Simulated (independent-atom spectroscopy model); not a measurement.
## Ba₂YMn₃O₈: electron backscattering and penetration

Material: Ba₂YMn₃O₈, density 5.813 g/cm³ (from a DFT-relaxed cell). Monte Carlo simulation with 6000 electron tracks, free-atom Dirac elastic cross sections and the Joy-Luo stopping power; no straggling, secondaries or channelling.

Beam tilt 60° from the normal.

| beam (keV) | backscatter coefficient | mean exit energy / beam energy | depth holding 99 % of tracks (nm) | median deposition depth (nm) | radius holding 90 % of exits (nm) |
| --- | --- | --- | --- | --- | --- |
| 3 | 0.48 | 0.74 | 69 | 16 | 44 |
| 5 | 0.50 | 0.75 | 150 | 37 | 96 |
| 50 | 0.52 | 0.80 | 6700 | 1800 | 4100 |

Run: 1.4 s of CPU time on 1 thread of Intel(R) Xeon(R) Processor @ 2.60GHz (shared host), peak memory 0.87 GiB.
